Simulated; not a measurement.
## Settings compared: ZrBi2Cl6

Input:

```yaml
crystal:
  lattice:
    - [6.890834, 0.0, 0.0]
    - [-3.445417, 5.967641, 0.0]
    - [0.0, 0.0, 5.391854]
  atoms:
    - { symbol: Cl, position: [0.167, 0.833, 0.206] }
    - { symbol: Cl, position: [0.167, 0.334, 0.206] }
    - { symbol: Cl, position: [0.666, 0.833, 0.206] }
    - { symbol: Cl, position: [0.833, 0.167, 0.794] }
    - { symbol: Cl, position: [0.334, 0.167, 0.794] }
    - { symbol: Cl, position: [0.833, 0.666, 0.794] }
    - { symbol: Bi, position: [0.3333, 0.6667, 0.691] }
    - { symbol: Bi, position: [0.6667, 0.3333, 0.309] }
    - { symbol: Zr, position: [0.0, 0.0, 0.0] }
  symmetry: { tolerance: 0.0003 }
kpoints:
  mp_grid: { grid: [3, 3, 4], shift: [0, 0, 0] }
magnetization:
  spin_polarized: false
scf:
  occupations: { method: fermi_dirac, width: 0.0494 }
hamiltonian:
  pseudopotentials: { kind: paw }
  xc: pbe
basis:
  ecutwfc: 420
output:
  forces: true
  stress: true
  eigenvalues: true
  write_density: true
  write_potential: true
  elf: true
  volumetric_format: npy
```

Run with:

```bash
dft run input.yaml --threads 1 --pin off --max-ram 2560MiB --backend cpu --events-out ev --progress --plain --runs-dir out
```

Origin of the cell: a known structure type with other elements, at an estimated volume, so it need not be a known compound.

Output of this run (shortened):

```
Warning: the atoms were moved onto the symmetric positions of the space group found under crystal.symmetry.tolerance 3.0e-4 (fractional; no operation is sought that the atoms, as they stand i […]
Pseudopotentials: kind: paw
Pseudopotential: Cl, paw, valence charge 7, recommended cutoff 420 eV (normal), Cl.paw
Pseudopotential: Bi, paw, valence charge 15, recommended cutoff 420 eV (normal), Bi.paw
Pseudopotential: Zr, paw, valence charge 12, recommended cutoff 420 eV (normal), Zr.paw
Functional definition: PBE
  exchange = pbe_x(kappa = kappa, mu = beta*pi^2/3)
  correlation = pbe_c(beta = beta)
Crystal: 9 atoms, lattice volume = 221.724 Å³
Basis set: ecut = 420 eV, 4375 PW (Γ), exchange–correlation on 96×96×80 points (8 copies of the dense FFT grid, shifted against one another)
Bands: 51, of which v1, the nominal top of the filled ones, is band 42 counted from 1 (41 counted from 0)
Symmetry: 12 space group operations
[… 8 lines left out …]
Initial density: superposition of atomic densities (neutral atoms: chi_scale 0, normalization atom), corrected by the library's trained network
Functional: x = pbe(κ = 0.804, μ = 0.219515), c = pbe(β = 0.066725)
SCF iter   1: F=—  HF=-35458.422736 eV  Δρ=2.46e-3  dr2=1.70e-2  defer=2
SCF iter   2: F=—  HF=-35458.419066 eV  Δρ=1.41e-3  dr2=8.29e-3  defer=5
SCF iter   3: F=—  HF=-35458.418229 eV  Δρ=3.53e-4  dr2=8.83e-4  defer=7
SCF iter   4: F=—  HF=-35458.418223 eV  Δρ=1.40e-4  dr2=1.17e-4  defer=7
SCF iter   5: F=—  HF=-35458.418243 eV  Δρ=5.05e-5  dr2=1.20e-5  defer=7
SCF iter   6: F=—  HF=-35458.418112 eV  Δρ=1.72e-5  dr2=1.53e-6  defer=7
SCF iter   7: F=—  HF=-35458.418113 eV  Δρ=6.04e-6  dr2=2.23e-7  defer=7
SCF iter   8: F=-35458.418113 eV  HF=-35458.418113 eV  Δρ=2.21e-6  dr2=3.83e-8
SCF 1 converged in 8 iterations: F = -35458.418113 eV  dr2 = 3.83e-8
SCF converged after 8 iterations
Free energy (F): -35458.418113 eV
Harris-Foulkes:  -35458.418113 eV  (|F-HF|=8.43e-9)
Internal energy: -35458.321071 eV  (E = F + TS)
E sigma→0 (E₀):  -35458.369592 eV
Entropy (-TS):   -0.097042 eV (-10.782 meV/atom)
Fermi energy:    7.951824 eV
--- Per-component energies (eV) ---
  E_band       = -476.843610
  E_kinetic    = 1923.887175
  E_local      = -5480.853348  (includes V_loc(G=0)·N_el)
  E_nonlocal   = 1371.349317
  E_hartree    = 1779.653212
  E_xc         = -1112.517967
  E_vxc        = -1218.552191  (∫ρ·V_xc dr)
  E_paw        = -28234.598935  (= ΣΔE_a)
  E_vpaw       = -631.982402  (= ΣTr[D̂ρ^β])
  E_aug_tail   = -0.000294  (compensation charges beyond the density's cutoff)
  E_ewald      = -5705.240231
  E_smearing   = -0.097042  (= −TS)
  Σ components = -35458.418113   (vs F -35458.418113, Δ=0.00e0)
--- Forces (eV/Å), atoms counted from 1 ---
  atom   1  Cl     2.492062    -1.438793     2.421212
  atom   2  Cl     0.000000     2.877585     2.421212
  atom   3  Cl    -2.492062    -1.438793     2.421212
  atom   4  Cl    -2.492062     1.438793    -2.421212
  atom   5  Cl     2.492062     1.438793    -2.421212
  atom   6  Cl    -0.000000    -2.877585    -2.421212
  atom   7  Bi     0.000000     0.000000    -0.004254
  atom   8  Bi     0.000000    -0.000000     0.004254
  atom   9  Zr     0.000000     0.000000     0.000000
  max |Σ_I F_I| component: 1.33e-15 eV/Å
--- Stress (GPa, compression-positive) ---
       13.079547       0.000000       0.000000
        0.000000      13.079547       0.000000
        0.000000       0.000000      12.047753
  P = ⅓ Tr σ = 12.7356 GPa (127.356 kbar)
```

The same input was run again with these changes:

1. `scf.algorithm` default → density_mixing
2. `scf.n_extra_bands` default → 4
3. `scf.n_extra_bands` default → 32; `scf.initial_density.chi_scale` default → 0.1
4. `hamiltonian.xc` pbe → scan0x; `scf.max_iter` default → 60

```
 run            end  SCF iterations  P (GPa)  max force component (eV/Å)  moment (μB)  ΔE(σ→0) (meV/atom)
base      converged               8    12.74                       2.878            –                   0
   1      converged               8    12.74                       2.878            –                0.00
   2      converged               8    12.74                       2.878            –                0.00
   3      converged              10    12.74                       2.878            –                0.00
   4  input refused               0        –                           –            –                   –
```

Energies are compared only where functional, datasets, charge and starting cell are the same.

Caveats of the base run: no moments, though an odd count or open d shells may carry them; no spin-orbit coupling, though heavy elements are present; the k mesh is coarse if the cell is a metal.

The base run took 10 s on 1 thread of Arm Neoverse V1, on a shared host, peak memory 0.47 GiB, from the program's own first density.
